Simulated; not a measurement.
Na2S (anti-fluorite)

```yaml
crystal:
  lattice:
    - [0.00000, 3.28392, 3.28392]
    - [3.28392, 0.00000, 3.28392]
    - [3.28392, 3.28392, 0.00000]
  atoms:
    - { symbol: Na, position: [0.25000, 0.25000, 0.25000] }
    - { symbol: Na, position: [0.75000, 0.75000, 0.75000] }
    - { symbol: S, position: [0.00000, 0.00000, 0.00000] }
```

Method: PBE (plane waves to 420 eV, PAW, scalar-relativistic). Harmonic phonons by density-functional perturbation theory on a 6×6×6 k mesh, in cm⁻¹; i marks imaginary ones, q is in fractions of the reciprocal vectors of the cell shown, and the three acoustic modes at Γ are left out. The non-analytic (LO-TO) term is not included, so polar modes at Γ have their transverse values. Na2S was relaxed with its symmetry unable to fall.

Problem. Is the structure dynamically stable at Γ, L = (0.5, 0.0, 0.0), X = (0.5, 0.5, 0.0)?

Solution. No imaginary mode at these points (lowest 98 cm⁻¹ at L = (0.5, 0.0, 0.0)); other wave vectors were not tested.

Problem. Predict the phonon wavenumbers at Γ, L = (0.5, 0.0, 0.0), X = (0.5, 0.5, 0.0).

Solution. 
| q | wavenumbers (cm⁻¹) |
|---|---|
| Γ | 184 (×3), 197 (×3) |
| L = (0.5, 0.0, 0.0) | 98 (×2), 161 (×2), 166, 197, 200 (×2), 216 |
| X = (0.5, 0.5, 0.0) | 107, 116 (×2), 150 (×2), 210, 211 (×2), 240 |
